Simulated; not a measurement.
SiC in space group P6_222 (No. 180; Si on 3d, C on 3c) at seven volumes, DFT-PBE with PAW potentials, shape and atoms relaxed at each. One row is withheld.

```json
[
 {"V (Å³/atom)": "8.827", "P (GPa)": "24.95", "gap on the k-mesh (eV)": "0.70"},
 {"V (Å³/atom)": "9.118", "P (GPa)": "15.38", "gap on the k-mesh (eV)": "0.76"},
 {"V (Å³/atom)": "9.409", "P (GPa)": "?", "gap on the k-mesh (eV)": "?"},
 {"V (Å³/atom)": "9.700", "P (GPa)": "0.01", "gap on the k-mesh (eV)": "0.87"},
 {"V (Å³/atom)": "9.991", "P (GPa)": "-6.11", "gap on the k-mesh (eV)": "0.91"},
 {"V (Å³/atom)": "10.282", "P (GPa)": "-11.37", "gap on the k-mesh (eV)": "0.95"},
 {"V (Å³/atom)": "10.573", "P (GPa)": "-15.89", "gap on the k-mesh (eV)": "0.98"}
]
```

Task: Fit the shown pressures and predict the withheld one.

Result: P = (3/2)B₀(x^(7/2) − x^(5/2))[1 + (3/4)(B′ − 4)(x − 1)] with x = (V₀/V)^(2/3). Least squares on the six rows gives V₀ = 9.701 Å³/atom, B₀ = 219 GPa, B′ = 3.98. At V = 9.409, x = 1.0206 and P = 7.11 GPa. The run itself gave 7.12 GPa.

Task: Do the same for the gap.

Result: A parabola in y = ln(V/V₀) gives E_g = 0.87 + (1.5)y + (-3)y² eV; at y = -0.0306 that is 0.82 eV. The run gave 0.82 eV.

A made-up cell: these elements were put on the sites of a structure type; neither database checked (COD, Materials Project) lists it. It is not the phase usual at ambient conditions (space group No. 186, 216). Symmetry was held in the PBE relaxation; phonons on a q-mesh show no instability.

Potentials: the later of the program's two PAW sets.
